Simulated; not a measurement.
Consider the following.

SmS:
```
SmS
1.0
    0.00000     2.92052     2.92052
    2.92052     0.00000     2.92052
    2.92052     2.92052     0.00000
Sm S
1 1
Direct
  0.50000   0.50000   0.50000
  0.00000   0.00000   0.00000
```
Starting moments (μB, in the order of the atoms Sm S): 6.0 -0.1.

This is the r²SCAN-relaxed structure.

**Question.** All from DFT-r²SCAN with PAW potentials, unless another level is named. Estimate the electronic character.

**Answer.** metallic (no gap).

**Question.** What about the density of states at the Fermi level?

**Answer.** 0.82 states/eV per atom (mean over ±0.08 eV).

Space group Fm-3m (rock salt). The workflow started from an entry of the Crystallography Open Database (COD). Whether it is the stable phase at ambient conditions was not checked. The cell was relaxed with r²SCAN under the symmetry of its start; whether a distortion lowers the energy is not shown. Spin order of the final state: ferromagnetic, the only order run, not a proven ground state. The cell computed holds one magnetic atom, so no antiferromagnetic order was within reach. The 4f shell is in the valence, and the state reached may lie above the lowest one. Other orbital occupations within this spin state were not tried. No Hubbard U is applied. At ambient pressure, rock-salt SmS is in fact a semiconductor (the black phase) and turns metallic only under pressure, so the missing gap is a miss of this calculation. Semilocal functionals without U, or a wrong spin state, can close a gap. Spin–orbit coupling is left out wherever it is not named.

Potentials: the later of the program's two PAW sets.
